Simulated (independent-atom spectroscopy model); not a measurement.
**Angle-resolved photoemission from 5.3 nm BaTiO₃ on InP**

Calculated: angle-resolved photoelectron peak ratio of a uniform film on a substrate, with effective attenuation lengths from TPP-2M inelastic mean free paths (nominal band gaps) corrected for elastic scattering by the single-scattering albedo, Dirac-Hartree-Slater cross sections, magic-angle geometry in the dipole approximation. Angles are from the surface normal. Film BaTiO₃ (5.89 g/cm³) on InP (4.81 g/cm³), photon energy 1486.7 eV, peaks Ba 3d5/2 (film) and In 3d5/2 (substrate).

Attenuation lengths: 1.19 nm for the film peak in the film, 1.64 nm for the substrate peak in the film and 1.98 nm in the substrate.

The ratio is R = R∞·[1 − exp(−d/(L_f cos θ))]/exp(−d/(L_s cos θ)), with L_f and L_s the first two lengths and R∞ = 0.8916 the ratio of the bulk signals, which holds the third.

```csv
emission angle (°),film/substrate ratio
0,22.3
10,23.5
20,27.5
30,37.0
40,60.3
45,85.8
50,136
55,249
```
